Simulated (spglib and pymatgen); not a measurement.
```cif
data_Cs12Sb4
_chemical_formula_sum 'Cs12 Sb4'
_space_group_name_H-M_alt 'Fm-3m'
_space_group_IT_number 225
_space_group_name_Hall '-F 4 2 3'
_cell_length_a 9.24556
_cell_length_b 9.24556
_cell_length_c 9.24556
_cell_angle_alpha 90.000
_cell_angle_beta 90.000
_cell_angle_gamma 90.000
loop_
_atom_site_label
_atom_site_type_symbol
_atom_site_symmetry_multiplicity
_atom_site_Wyckoff_symbol
_atom_site_fract_x
_atom_site_fract_y
_atom_site_fract_z
_atom_site_occupancy
Cs1 Cs 8 c 0.25000 0.25000 0.25000 1
Cs2 Cs 4 b 0.50000 0.50000 0.50000 1
Sb1 Sb 4 a 0.00000 0.00000 0.00000 1
```

Q: How many optical modes are there at Γ, of which symmetry, and which show in IR and Raman spectra?

A: Point group m-3m, 4 atoms in the primitive cell, 12 modes. Γ = T2g + 3T1u. Acoustic: T1u. IR active: 2T1u. Raman active: T2g. Silent: none. (Labels as in phonopy's character tables, standard setting.)

The structure is the DFT-relaxed one (GGA, GGA+U or r2SCAN) of Materials Project entry mp-10378. (spglib and pymatgen; tolerance 0.01 Å.)
